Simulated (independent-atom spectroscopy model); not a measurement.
# Ba₄La₂Ti₃Nb₂O₁₈: electron backscattering and penetration

Material: Ba₄La₂Ti₃Nb₂O₁₈, density 6.004 g/cm³ (from a DFT-relaxed cell). Monte Carlo simulation with 6000 electron tracks, free-atom Dirac elastic cross sections and the Joy-Luo stopping power; no straggling, secondaries or channelling.

Beam tilt 30° from the normal.

```csv
beam (keV),backscatter coefficient,mean exit energy / beam energy,depth holding 99 % of tracks (nm),median deposition depth (nm),radius holding 90 % of exits (nm)
3,0.34,0.70,78,22,41
5,0.36,0.70,170,48,93
10,0.37,0.72,500,140,290
```

Run: 0.72 s of CPU time on 1 thread of Intel(R) Xeon(R) Processor @ 2.60GHz (shared host), peak memory 0.87 GiB.
